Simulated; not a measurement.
The relaxed structure here is a generated cell of AlPd: the first start was made by a random draw of sites in a space group, and the end was not matched to a known phase here, so it may be hypothetical.

A relaxed structure of AlPd. Calculation: PBEsol (plane waves to 420 eV, PAW, scalar-relativistic).

```xyz
8
Lattice="6.6346 0.0000 0.0000 0.0000 6.6346 0.0000 0.0000 0.0000 6.6346" Properties=species:S:1:pos:R:3 pbc="T T T"
Al     2.4880     2.4880     2.4880
Al     0.8293     4.1466     5.8052
Al     4.1466     5.8052     0.8293
Al     5.8052     0.8293     4.1466
Pd     5.8052     5.8052     5.8052
Pd     4.1466     0.8293     2.4880
Pd     0.8293     2.4880     4.1466
Pd     2.4880     4.1466     0.8293
```

Task: Determine the symmetry and give the standard cell with its independent sites.

Result: Space group P4₁32 (No. 213); a = 6.635 Å, b = 6.635 Å, c = 6.635 Å, α = 90.00°, β = 90.00°, γ = 90.00°

```csv
atom,site,symmetry,x,y,z
Al,4a,.32,0.3750,0.3750,0.3750
Pd,4b,.32,0.8750,0.8750,0.8750
```

Task: Give the shortest distances between elements (the closest pairs, up to four, under 3.6 Å).

Result: Al–Pd 2.35 Å.

The volume per atom comes out as 36.50 Å³. The density is 3.03 g/cm³. The band gap is no gap (metallic) and the density of states at the Fermi level is about 0.33 states/eV/atom (0.05 eV Fermi–Dirac broadening, 7×7×7 k-mesh).

No spin polarisation in the result.

The run could not lose the symmetry of its start: the end is stationary, and may be a saddle point rather than a minimum.

All atoms sit on sites fixed by symmetry, so only the cell could relax.
